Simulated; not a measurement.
## Convex hull of Hf–C

These are results of an electronic-structure code, DFT PBE, scalar-relativistic, plane waves, PAW, not measurements. All cells share a 420 eV cutoff and Γ-centred k meshes spaced at most about 0.3 Å⁻¹ (about 0.25 or finer for metals, 2π included). No spin polarisation.

Formation energies are uncorrected and refer to the elements' standard structures at the same level.

All energies are static (0 K, no zero-point motion). The k mesh leaves some 4 meV/atom of noise in the energy of each metallic cell. Spin–orbit coupling, which can matter for Hf, is left out. The reference form of C is held partly by dispersion forces, which this level lacks.

Database cells and invented structures were relaxed alike (other known phases may be missing); the table has the lowest at each composition. The lowest database cell of Hf (-0.001) lies slightly below the reference, and the hull starts from that value.

```
phase    lowest structure                                                                 reached from  V (Å³/atom)  ΔE_f (eV/atom)  above hull (eV/atom)  gap on mesh (eV)
 Hf2C  P4_2/mnm (No. 136)                                  anti-CaCl2 type (Pnnm), changed on relaxing         16.5          -0.604                 0.009              0.00
Hf3C2       P2/m (No. 10)  6-connected net, two elements spread over the vertices, changed on relaxing         18.7           0.523                 1.258              0.00
Hf4C3     I-43m (No. 217)                                                                  random cell         13.4          -0.061                 0.726              0.00
  HfC     Fm-3m (No. 225)                                                   a cell as deposited in COD         12.6          -0.918                 0.000              0.00
Hf2C3      R-3m (No. 166)                                                      tetradymite type (R-3m)         10.8           0.097                 0.832              0.00
 HfC2    P6/mmm (No. 191)                                                          NdAg2 type (P6/mmm)          9.7           0.862                 1.474              0.00
 HfC3    I4/mmm (No. 139)                                                          CdHg3 type (I4/mmm)          9.8           1.785                 2.244              0.00
 HfC5    P4/mmm (No. 123)                                                                  random cell         11.8           1.925                 2.232              0.00
```

On the hull of the phases computed: HfC. Within 10 meV/atom of the hull, too near to call: Hf2C.

Hf4C3 in this cell would release 0.73 eV/atom by parting into 14.3 % Hf + 85.7 % HfC (shares of atoms). Hf2C3 in this cell would release 0.83 eV/atom by parting into 20.0 % C + 80.0 % HfC (shares of atoms). Hf3C2 in this cell would release 1.26 eV/atom by parting into 20.0 % Hf + 80.0 % HfC (shares of atoms). Some types were kept out of the candidates beforehand, so the set may lack a known form.
